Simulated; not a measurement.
SrP2H4O6 — Sr-87 NMR of the central transition

Cell: a COD entry, ions relaxed with PBE at fixed cell.

Space group P-1 (No. 2); a = 5.7981, b = 7.2050, c = 8.0750 Å, α = 97.78°, β = 104.61°, γ = 106.61°.

```
site  Wyckoff  site symmetry       x       y       z
  Sr       2i              1  0.6649  0.7861  0.9603
  H3       2i              1  0.4204  0.7819  0.4102
  H5       2i              1  0.7692  0.5320  0.4428
  H7       2i              1  0.1589  0.8907  0.5672
  H9       2i              1  0.9424  0.5580  0.2160
 P11       2i              1  0.0474  0.7677  0.6670
 P13       2i              1  0.3275  0.7434  0.2256
 O15       2i              1  0.7729  0.6366  0.5403
 O17       2i              1  0.2071  0.6332  0.7158
 O19       2i              1  0.0109  0.8914  0.8188
 O21       2i              1  0.4241  0.9311  0.1625
 O23       2i              1  0.4010  0.5739  0.1463
 O25       2i              1  0.0265  0.6867  0.1849
```

One atom of each set is listed.

Level of theory: DFT, r2SCAN, plane waves and PAW, scalar-relativistic, 500 eV cutoff, Γ-centred 4×3×3 k-points, Fermi–Dirac smearing 0.02 eV.

Sr-87 has I = 9/2 and Q = 305.0 mb (Pyykkö 2018); at 28.2 T its Larmor frequency is ν₀ = 52.2 MHz. Only the quadrupole interaction is simulated: positions count from each site's isotropic chemical shift, and shift anisotropy, dipolar and J coupling are left out.

(1) Simulate the second-order pattern (static powder, Gaussian broadening 20 kHz) of site Sr (8 O at 2.51–2.74 Å).

Answers

(1) The calculation gives C_Q = -39.5 MHz and η = 0.75, so ν_Q = 1.64 MHz and the centre of gravity lies at -941 ppm (-49.1 kHz).

| offset (kHz) | height |
| --- | --- |
| -263.6 | 0 |
| -250.5 | 6 |
| -237.3 | 23 |
| -224.2 | 35 |
| -211.1 | 37 |
| -197.9 | 38 |
| -184.8 | 40 |
| -171.7 | 41 |
| -158.5 | 43 |
| -145.4 | 45 |
| -132.3 | 48 |
| -119.1 | 51 |
| -106.0 | 54 |
| -92.9 | 58 |
| -79.7 | 63 |
| -66.6 | 70 |
| -53.5 | 81 |
| -40.3 | 98 |
| -27.2 | 100 |
| -14.1 | 90 |
| -0.9 | 88 |
| 12.2 | 92 |
| 25.3 | 99 |
| 38.5 | 85 |
| 51.6 | 53 |
| 64.8 | 40 |
| 77.9 | 37 |
| 91.0 | 34 |
| 104.2 | 31 |
| 117.3 | 20 |
| 130.4 | 5 |
| 143.6 | 0 |

The largest force is 0.6 eV/Å, so the atoms aren't at the calculated equilibrium and relaxing them would move these values. Without spin–orbit coupling (the program notes it for Sr) the gradients can shift by some per cent, and by up to a factor of two, as the program warns. The entry's hydrogen positions were far off; the other atoms hardly move on relaxation.

Run time: the run behind this (26 atoms in its input) took 77 s of wall time on one thread of Intel Xeon at 2.6 GHz (Ice Lake). The command was `dft run input.yaml --threads 1 --pin off --max-ram 3072MiB --backend cpu --events-out ev --progress --plain --runs-dir out`. The host was shared with other jobs. The program was a development build.
